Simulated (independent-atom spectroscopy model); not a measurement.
# X-ray reflectivity of ZrN / Ag / Ga₂O₃ / TiO₂ / SiC

Simulated: specular X-ray reflectivity by Parratt recursion with Névot-Croce roughness and Henke factors; no beam divergence or background; θ is the grazing angle of incidence, not 2θ. Photon energy 6930.3 eV; layers from the top.

| layer | density (g/cm³) | thickness (nm) | roughness of its top (nm) |
| --- | --- | --- | --- |
| ZrN | 6.82 | 30.1 | 0.44 |
| Ag | 9.48 | 5.95 | 0.59 |
| Ga₂O₃ | 5.46 | 22.1 | 0.22 |
| TiO₂ | 4.11 | 10.5 | 0.71 |
| SiC | 3.21 | substrate | 0.78 |

```csv
θ (°),log₁₀ R
0.07,-0.01
0.09,-0.01
0.11,-0.02
0.13,-0.02
0.15,-0.02
0.17,-0.02
0.19,-0.03
0.21,-0.03
0.23,-0.04
0.25,-0.04
0.27,-0.05
0.29,-0.05
0.31,-0.06
0.33,-0.07
0.35,-0.09
0.37,-0.11
0.39,-0.14
0.41,-0.23
0.43,-0.55
0.45,-0.69
0.47,-0.61
0.49,-1.07
0.51,-1.79
0.53,-1.12
0.55,-0.95
0.57,-1.08
0.59,-1.72
0.61,-2.54
0.63,-1.52
0.65,-1.38
0.67,-1.45
0.69,-1.68
0.71,-2.33
0.73,-2.96
0.75,-1.99
0.77,-1.78
0.79,-1.85
0.81,-2.12
0.83,-2.59
0.85,-2.87
0.87,-2.54
0.89,-2.38
0.91,-2.36
0.93,-2.44
0.95,-2.69
0.97,-3.00
0.99,-2.72
1.01,-2.53
1.03,-2.65
1.05,-3.05
```

The reflectivity stays below one half from 0.43° on. Away from its ends the grid shows 6 minima deeper than 0.02 in log₁₀ R, and log₁₀ R is -3.1 at 1.05°. Above the critical angle this step would barely resolve the fastest fringes.
